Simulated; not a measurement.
Input:

SnS2 (CdI2 type)

```
CELL_PARAMETERS angstrom
      3.66087     0.00000     0.00000
     -1.83044     3.17041     0.00000
      0.00000     0.00000     5.96417
ATOMIC_POSITIONS crystal
  Sn 0.00000 0.00000 0.00000
  S  0.33333 0.66667 0.24555
  S  0.66667 0.33333 0.75445
```

In each cell atom 1 (Sn, nearest neighbour S at 2.571 Å; its periodic images, 3.7 Å or more away, move with it) moves by s·(0.577, 0.577, 0.577) (along Cartesian [111]), the rest being held.

Computed with r2SCAN+rVV10 (plane waves to 500 eV, PAW, scalar-relativistic). k mesh 8×8×5 (Γ-centred), Fermi-Dirac smearing 0.05 eV. The energy includes the smearing's −TS. SnS2 was relaxed with its symmetry unable to fall. The zero of ΔE is the undisplaced structure.

The scan covers s from -0.260 to 0.260 Å in 11 points.

Task: Is this a single well or a double well?

Result: A single well with its minimum at or next to zero displacement.

Task: Is the energy the same for equal positive and negative displacements?

Result: Even: the same for both signs. With its periodic images moving along, the atom's site symmetry in this cell is -3m..

Task: What is the force constant k = d²E/ds² of this move at s = 0?

Result: 10.5 eV/Å².

(For displaced atoms, the force is minus the slope of the energy, and its curvature is a force constant, which sets phonon frequencies.)
